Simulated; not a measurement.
ZnSiP2 (chalcopyrite, I-42d) under volume change, r²SCAN in a plane-wave PAW code, shape and atoms relaxed at each volume.

```tsv
V (Å³/atom)	E − E(relaxed) (meV/atom)	P (GPa)	gap on the k-mesh (eV)
17.212	53.1	10.85	1.32
17.779	22.3	6.64	1.41
18.347	5.3	3.06	1.49
18.914	0.0	0.00	1.55
19.482	4.7	-2.59	1.62
20.049	17.9	-4.79	1.68
20.616	38.3	-6.67	1.73
```

Problem. What does a third-order Birch–Murnaghan fit give for V₀, B₀ and B′?

Solution. V₀ = 18.92 Å³/atom, B₀ = 93.5 GPa, B′ = 4.4.

Problem. How does the gap respond to pressure near equilibrium?

Solution. dE_g/d ln V ≈ 2.2 eV, so dE_g/dP = −(dE_g/d ln V)/B₀ ≈ -24 meV/GPa (for the gap sampled on this mesh).

The cell was relaxed with r²SCAN under the symmetry of its start.

Potentials: the later of the program's two PAW sets.
